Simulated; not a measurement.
# Two inputs for PbSe with Cu replacing Pb

Cell: a supercell of PbSe (rock salt type, Fm-3m) built from a structure deposited in the COD, with all atoms left at the host's positions.

Space group Fm-3m (No. 225); a = 18.3639 Å.

```csv
site,Wyckoff,site symmetry,x,y,z
Cu,4a,m-3m,0.0000,0.0000,0.0000
Pb2,48h,m.m2,0.1667,0.1667,0.0000
Pb5,32f,.3m,0.3333,0.1667,0.1667
Pb15,24e,4m.m,0.5000,0.5000,0.3333
Se28,32f,.3m,0.1667,0.1667,0.1667
Se30,24e,4m.m,0.5000,0.5000,0.1667
Se32,48i,m.m2,0.5000,0.3333,0.3333
Se41,4b,m-3m,0.5000,0.5000,0.5000
```

One atom of each set is listed; the run and its k-mesh use a cell of 54 atoms with edges of 12.99, 12.99, 12.99 Å.

Reference run. Level of theory: DFT, PBE, plane waves and PAW, scalar-relativistic, 420 eV cutoff, Γ-centred 2×2×2 k-points, Fermi–Dirac smearing 0.01 eV, cell charge -1.

(1) The input is changed as follows: `scf.occupations.method`: fermi_dirac → cold; `kpoints.mp_grid.grid`: [2, 2, 2] → [1, 1, 1]. What happens to V_zz (10²¹ V/m²) and η?

Results:

(1) 

| site | V_zz reference | η reference | V_zz changed | η changed |
| --- | --- | --- | --- | --- |
| Cu | 0.00 | – | 0.00 | – |
| Pb2 | 2.12 | 0.78 | 3.00 | 0.06 |
| Pb5 | 0.057 | 0.00 | 0.24 | 0.00 |
| Pb15 | -4.05 | 0.00 | 0.72 | 0.00 |
| Se28 | -0.12 | 0.00 | -0.45 | 0.00 |
| Se30 | -1.58 | 0.00 | -6.31 | 0.00 |
| Se32 | 0.78 | 0.12 | 1.05 | 0.94 |

The largest change of V_zz is on Pb15, from -4.05 to 0.72. Where |V_zz| stays above 0.1, η moves most on Se32, from 0.12 to 0.94. V_zz changes sign on Pb15 (same axis). Other sites without a gradient aren't listed. SCF iterations: 9 and 9. In the changed run the k-mesh is coarser than the standard one, so its values aren't converged ones.

On the reference run: The defect repeats with the cell of 54 atoms, so it feels its images: sites between two images don't show the values beside a lone defect, and zeros or small values of η there can come from the images' arrangement. A uniform background compensates the cell's charge. Spin–orbit coupling is left out, which by the program's warning shifts gradients at and beside heavy atoms such as Pb by some per cent, and by up to a factor of two. With a gap of 0.4 eV on this mesh, small gradients can still move by 0.1 × 10²¹ V/m² or more as the k-mesh gets denser. The neighbours have not yet relaxed around the defect (largest force 0.43 eV/Å), so a real crystal will differ.

Run times: of two timed runs behind this (inputs of 54 atoms), the shorter needed 20 s of wall time and the longer 53 s, on 4 threads of Intel Xeon 6975P-C (Granite Rapids). Launch command: `dft run input.yaml --threads 4 --pin off --max-ram 10240MiB --backend cpu --events-out ev --progress --plain --runs-dir out`. The machines were shared, so the times are rough. The program was a development build.
